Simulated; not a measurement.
# SiB2 and its competing phases

Method: DFT PBE, scalar-relativistic, plane waves, PAW. All cells share a 420 eV cutoff and Γ-centred k meshes spaced at most about 0.3 Å⁻¹ (about 0.25 or finer for metals, 2π included). No spin polarisation.

The zero of energy is the elements' standard structures at the same level; no fitted shifts are applied.

These are static total energies at zero pressure.

The competitors are the elements and 2 reference phases of this chemical system (from databases or known types: SiB3, SiB6), relaxed at the same level; other known phases may be missing.

The candidate was reached from: 4-, 6-connected net, elements by coordination.

```
Si B
1.0
     2.87911   -3.69703    0.00000
     2.87911    3.69703    0.00000
     0.00000    0.00000    3.39455
Si B
2 4
Direct
  0.00000 0.50000 0.00000
  0.50000 0.00000 0.00000
  0.03330 0.27100 0.50000
  0.96670 0.72900 0.50000
  0.27100 0.03330 0.50000
  0.72900 0.96670 0.50000
```

Task: Where does it stand against these competitors?

Result: Not stable. Its formation energy is 0.793 eV/atom. The lowest competing mixture at this composition is this:

```csv
phase,space group,source,share of atoms,ΔE_f (eV/atom)
Si,-,element,0.1111,-0.0007
SiB3,Imma (No. 74),Materials Project,0.8889,-0.040
```

The lowest database cell of Si (-0.0007) lies slightly below the reference, hence the non-zero entry.

The mixture lies at -0.036 eV/atom, and the candidate lies 0.83 eV/atom above it. The candidate matches no cell in the subsets of the Crystallography Open Database and the Materials Project at hand. The margin is far too high for a likely synthesis. It holds B–B units of three or more atoms (shortest 1.75 Å).
